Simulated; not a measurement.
A run. Input:

Input:
```yaml
crystal:
  lattice:
    - [4.1171488034, 0.0, 0.0]
    - [0.0, 4.1171488034, 0.0]
    - [0.0, 0.0, 4.1299194651]
  atoms:
    - { symbol: Sr, position: [0.5, 0.5, 0.51989018] }
    - { symbol: Hf, position: [0.0, 0.0, 0.993412047] }
    - { symbol: O, position: [0.5, 0.0, 0.9726076028] }
    - { symbol: O, position: [0.0, 0.5, 0.9726076028] }
    - { symbol: O, position: [0.0, 0.0, 0.4854925673] }
kpoints:
  mp_grid: { grid: [5, 5, 5] }
hamiltonian:
  xc: hse06
  pseudopotentials: { kind: paw }
scf:
  occupations: { method: fixed }
checkpoint: { read: static.run }
output: { bader: true, populations: true }
```

Output (shortened):

```
WARN checkpoint.read: basis.xc_grid differs: saved 2, current 1 (points along each axis for each point of the dense box …
WARN checkpoint.read: where the exact-exchange loop starts from the saved orbitals it accepts no state on its first cycle, because this run solves another …
Pseudopotential: Sr, paw, valence charge 10
Pseudopotential: Hf, paw, valence charge 26
Pseudopotential: O, paw, valence charge 6
Functional definition: HSE06
davidson cushion auto → on  (no smearing: the cushion is to keep the highest requested band from converging to the state above it …
Crystal: 5 atoms, lattice volume = 70.006 Å³
Basis set: ecut = 420 eV, 1357 PW (Γ)
Bands: 33, of which v1, the nominal top of the filled ones, is band 27 counted from 1 (26 counted from 0)
Symmetry: 8 space group operations
Space group: P4mm (ITA 99), of the structure as read, at distance tolerance 4.1e-5 Å
k-points: 18 of 125 (time reversal used)
Exchange kernel: α = 0.2500, screened, ω = 0.2079 Å⁻¹, Wigner–Seitz truncation, v(0) = 1045.7879 eV·Å³, q-mesh 5×5×5, nearest image of the exchange supercell L …
Frozen-core exchange: fock
iter 1 solved again at ethr=4.67e-10 eV; its pass at ethr=1.00e-1 eV (dr2=2.52e-7 eV) is discarded
SCF iter   1: F=—  HF=-20979.491586 eV  |F-HF|=—  |Δ(HF+E_count)|=         —  Δρ=4.83e-5  dr2=1.32e-6  ethr=4.67e-10  ⟨swp⟩=5.5  Hψ=3306  notcnv=0
preconditioner: auto → none
SCF iter   2: F=—  HF=-20979.491585 eV  |F-HF|=—  |Δ(HF+E_count)|=   3.83e-7  Δρ=1.98e-5  dr2=3.42e-6  ethr=4.67e-10  ⟨swp⟩=4.0  Hψ=1935  notcnv=0
SCF iter   3: F=—  HF=-20979.491650 eV  |F-HF|=—  |Δ(HF+E_count)|=   6.47e-5  Δρ=3.81e-5  dr2=8.39e-7  ethr=3.75e-10  ⟨swp⟩=4.0  Hψ=2272  notcnv=0
iter 4 solved again at ethr=1.62e-11 eV; its pass at ethr=3.75e-10 eV (dr2=8.77e-9 eV) is discarded
SCF iter   4: F=-20979.491650 eV  HF=-20979.491650 eV  |F-HF|=5.50e-9  |Δ(HF+E_count)|=   3.08e-7  Δρ=4.32e-6  dr2=1.78e-8  ethr=1.62e-11  ⟨swp⟩=2.4  Hψ=3083  notcnv=0
SCF 1 converged in 4 iterations: F = -20979.491650 eV  dr2 = 1.78e-8
hybrid outer 1: dexx = +1.846e-8 eV, tail = 8.46e-8 eV
Crystal: 5 atoms, lattice volume = 70.006 Å³
Exchange kernel: α = 0.2500, screened, ω = 0.2079 Å⁻¹, Wigner–Seitz truncation, v(0) = 1045.7879 eV·Å³, q-mesh 5×5×5, nearest image of the exchange supercell L …
Frozen-core exchange: fock
SCF iter   1: F=—  HF=-20979.491650 eV  |F-HF|=—  |Δ(HF+E_count)|=         —  Δρ=8.09e-6  dr2=3.00e-8  ethr=1.85e-9  ⟨swp⟩=2.0  Hψ=1314  notcnv=0
preconditioner: auto → none
iter 2 solved again at ethr=4.53e-12 eV; its pass at ethr=5.38e-11 eV (dr2=2.45e-9 eV) is discarded
SCF iter   2: F=-20979.491650 eV  HF=-20979.491650 eV  |F-HF|=9.90e-10  |Δ(HF+E_count)|=   9.04e-9  Δρ=2.74e-6  dr2=3.20e-9  ethr=4.53e-12  ⟨swp⟩=3.9  Hψ=2843  notcnv=0
SCF 2 converged in 2 iterations: F = -20979.491650 eV  dr2 = 3.20e-9
hybrid outer 2: dexx = +4.841e-9 eV, tail = 6.82e-9 eV, Δε = 9.35e-5 eV (about 2.90e-5 eV left of the loop's levels)
hybrid SCF converged: 2 outer / 6 inner (+0 warm-up), last move |dexx| = 4.84e-9 eV, tail = 6.82e-9 eV
Stability not checked (fock_operator)
Free energy (F): -20979.491650 eV
Frozen-core exchange: fock
Harris-Foulkes:  -20979.491650 eV  (|F-HF|=9.90e-10)
Internal energy: -20979.491650 eV  (E = F + TS)
E sigma→0 (E₀):  -20979.491650 eV
Fermi energy:    9.724273 eV
--- Per-component energies (eV) ---
  E_band       = -252.168495
  E_kinetic    = 1193.782919
  E_local      = -8266.375377  (includes V_loc(G=0)·N_el)
  E_nonlocal   = -915.573878
  E_hartree    = 3641.137415
  E_xc         = -553.906299
  E_vxc        = -565.416865  (∫ρ·V_xc dr)
  E_exx        = -197.476051  (= α·E_x^exact, valence–valence)
  E_paw        = -10031.670652  (= ΣΔE_a)
  E_vpaw       = 1414.083842  (= ΣTr[D̂ρ^β])
  E_aug_tail   = 0.007405  (compensation charges beyond the density's cutoff)
  E_ewald      = -5850.117160
  E_core_change = 0.700027  (= ΣΔE_core)
  E_smearing   =  0.000000  (= −TS)
  E_closure    = 0.000000  (closes the sum)
  Σ components = -20979.491650   (vs F -20979.491650, Δ=0.00e0)
  [band-id]    e_kinetic+e_local+e_nonlocal+2·e_hartree+e_vxc+2·e_exx+e_vpaw+e_augmentation_tail = -252.169224   (vs E_band -252.168495, Δ=-7.29e-4)
--- Band table (eV; the first three rows and the last of 18) ---
  k-point 0: bands = ["-52.4788", "-25.3167", "-19.9644", "-19.9644", "-19.9603", "-8.7131", "-8.0126", "-7.9788", "-6.0231", "-6.0231", "-5.9948", "-2.3055", "-2.3055", "-2.3036", "-2.2637", "-2.2637", "-2.2625", "-2.2568", "7.6068", "7.6313", "7.6313", …
  k-point 1: bands = ["-52.4785", "-25.3136", "-20.0264", "-19.9616", "-19.9616", "-8.7047", "-8.0040", "-7.7503", "-6.0148", "-6.0148", "-5.8727", "-2.3046", "-2.3046", "-2.2722", "-2.2630", "-2.2609", "-2.2609", "-2.2571", "7.0401", "7.5840", "7.5840", …
  k-point 2: bands = ["-52.4781", "-25.3087", "-20.1300", "-19.9570", "-19.9570", "-8.7941", "-7.9902", "-7.2131", "-6.0014", "-6.0014", "-5.6940", "-2.3035", "-2.3035", "-2.2639", "-2.2575", "-2.2559", "-2.2559", "-2.1985", "5.6899", "7.5457", "7.5457", …
  k-point 17: bands = ["-52.4764", "-25.2888", "-20.1303", "-20.1295", "-20.1181", "-7.4507", "-7.2996", "-7.2117", "-6.1464", "-6.0708", "-5.9548", "-2.2583", "-2.2511", "-2.2498", "-2.2498", "-2.1902", "-2.1838", "-2.1803", "5.3300", "5.8589", "5.8985", …
  guard bands above this table: 3 of the run's 33 bands. The solve was not asked for them (output.publish_guard_bands: true or output.eigenvalues …
--- Löwdin populations: 5 sites ---
  site symbol       q [e]
     0     Sr      8.2297
     1     Hf     24.7053
     2      O      6.9165
     3      O      6.9165
     4      O      6.9162
  spilling = 0.005849 (of n_electrons = 54.000000)
--- Bader charges: 5 sites ---
  site symbol  charge [e]  shift [e]
     0     Sr      1.6520     0.0000
     1     Hf      2.7238     0.0067
     2      O     -1.4584     0.0023
     3      O     -1.4584     0.0023
     4      O     -1.4590     0.0022
  shift: an alarm, by how much a part of what the PAW files miss would move the charge. Where it is large, compare
  with a run on PAW files of another source; a small one proves nothing
  estimated error of the sums over rays = 3.9e-4 e
```

Cost: around 110 core-seconds (rough) on shared cores.

The workflow started from a Materials Project entry (that database holds measured and hypothetical structures alike); the Crystallography Open Database copy checked does not list it. COD files the formula under space group No. 62, 63, 221, so this cell is another polymorph or a model. Whether it is the stable phase at ambient conditions was not checked. The HSE06 relaxation kept the symmetry of its start; its stability against distortions is not shown here. No spin polarisation was allowed. Scalar-relativistic: spin–orbit coupling is off unless named, which matters more the heavier the elements.

Potentials: the later of the program's two PAW sets.

The program is a plane-wave DFT code.
